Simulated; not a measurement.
The relaxed structure here is a generated cell of WC: the first start was made by placing the elements on the sites of a structure type, and the end was not matched to a known phase here, so it may be hypothetical. Known forms of WC include space group No. 187.

A relaxed structure of WC. Calculation: r2SCAN (plane waves to 500 eV, PAW, scalar-relativistic).

```cif
data_C2W2
_chemical_formula_sum 'W2 C2'
_space_group_name_H-M_alt 'P 1'
_space_group_IT_number 1
_cell_length_a 2.91788
_cell_length_b 2.91788
_cell_length_c 5.18573
_cell_angle_alpha 90.000
_cell_angle_beta 90.000
_cell_angle_gamma 90.000
loop_
_space_group_symop_operation_xyz
  'x, y, z'
loop_
_atom_site_label
_atom_site_type_symbol
_atom_site_fract_x
_atom_site_fract_y
_atom_site_fract_z
_atom_site_occupancy
W1 W 0.50000 0.00000 0.81326 1
C1 C 0.50000 0.50000 0.50000 1
C2 C 0.00000 0.00000 0.50000 1
W2 W 0.00000 0.50000 0.18674 1
```

Q: Determine the symmetry and give the standard cell with its independent sites.

A: Space group P4/nmm, origin choice 1 (No. 129); a = 2.918 Å, b = 2.918 Å, c = 5.186 Å, α = 90.00°, β = 90.00°, γ = 90.00°

```
atom  site  symmetry       x       y       z
----  ----  --------  ------  ------  ------
W       2c       4mm  0.0000  0.5000  0.1867
C       2b      -4m2  0.5000  0.5000  0.5000
```

Q: Give the shortest distances between elements (the closest pairs, up to four, under 3.6 Å).

A: C–C 2.06 Å; C–W 2.18 Å; W–W 2.83 Å.

The volume per atom is 11.04 Å³, the band gap is no gap (metallic) and the density of states at the Fermi level comes out as about 0.26 states/eV/atom (0.05 eV Fermi–Dirac broadening, 16×16×9 k-mesh).

No spin polarisation in the result.

The run could not lose the symmetry of its start: the end is stationary, and may be a saddle point rather than a minimum.

It was reached from a disturbed copy of a P-6m2 (No. 187) cell (AFLOW prototype AB_hP2_187_d_a (B_h, as in WC)), against which it lies +1.02 eV/atom.
